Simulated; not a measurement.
VO2 (rutile, space group No. 136) under volume change, DFT-PBEsol with PAW potentials, shape and atoms relaxed at each volume.

```tsv
V (Å³/atom)	E − E(relaxed) (meV/atom)	P (GPa)
8.746	71.3	28.80
9.034	…	…
9.323	7.1	8.11
9.611	0.0	0.00
9.899	6.3	-6.84
10.188	23.9	-12.45
10.476	…	…
```

**Question.** Complete the blanks.

**Answer.** 
- 9.034, E − E(relaxed) (meV/atom): 29.9
- 9.034, P (GPa): 17.55
- 10.476, E − E(relaxed) (meV/atom): 50.4
- 10.476, P (GPa): -16.87

**Question.** What does a third-order Birch–Murnaghan fit give for V₀, B₀ and B′?

**Answer.** V₀ = 9.61 Å³/atom, B₀ = 243 GPa, B′ = 4.9.

Space group P4_2/mnm (rutile). This is a known high-temperature phase of the composition, computed here at zero pressure and temperature. Symmetry was held in the PBEsol relaxation; whether a distortion lowers the energy is not shown. The final state is ferromagnetic, chosen from 5 collinear starts compared on coarse meshes (ties went to the first, and starts can fall back to one state), not a proven ground state. No Hubbard U is applied.

Potentials: the later of the program's two PAW sets.
